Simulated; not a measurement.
Nb2O5 in space group C2/c (No. 15; Nb on 8f, O on 8f, O on 4e, O on 8f) at seven volumes, the unnamed program at the PBEsol level (PAW), shape and atoms relaxed at each. One row is withheld.

| V (Å³/atom) | P (GPa) | gap on the k-mesh (eV) |
|---|---|---|
| 10.922 | 10.97 | 2.83 |
| 11.282 | 7.00 | 2.78 |
| 11.642 | ? | ? |
| 12.002 | 0.00 | 2.61 |
| 12.362 | -3.01 | 2.52 |
| 12.722 | -5.76 | 2.45 |
| 13.082 | -8.15 | 2.39 |

### Question
Fit the shown pressures and predict the withheld one.

### Answer
Third-order Birch–Murnaghan: P = (3/2)B₀(x^(7/2) − x^(5/2))[1 + (3/4)(B′ − 4)(x − 1)] with x = (V₀/V)^(2/3). Least squares on the six rows gives V₀ = 12.002 Å³/atom, B₀ = 105.2 GPa, B′ = 2.29. At V = 11.642, x = 1.0205 and P = 3.32 GPa. The run itself gave 3.26 GPa.

### Question
Do the same for the gap.

### Answer
A parabola in y = ln(V/V₀) gives E_g = 2.61 + (-2.6)y + (-1)y² eV; at y = -0.0305 that is 2.68 eV. The run gave 2.71 eV.

The workflow started from a Materials Project entry (that database holds measured and hypothetical structures alike); the Crystallography Open Database files this formula in space group No. 15, but the cells were not matched. Whether it is the stable phase at ambient conditions was not checked. The cell was relaxed with PBEsol under the symmetry of its start; whether a distortion lowers the energy is not shown. The run is not spin-polarised. Spin–orbit coupling is left out wherever it is not named.

Potentials: the later of the program's two PAW sets.
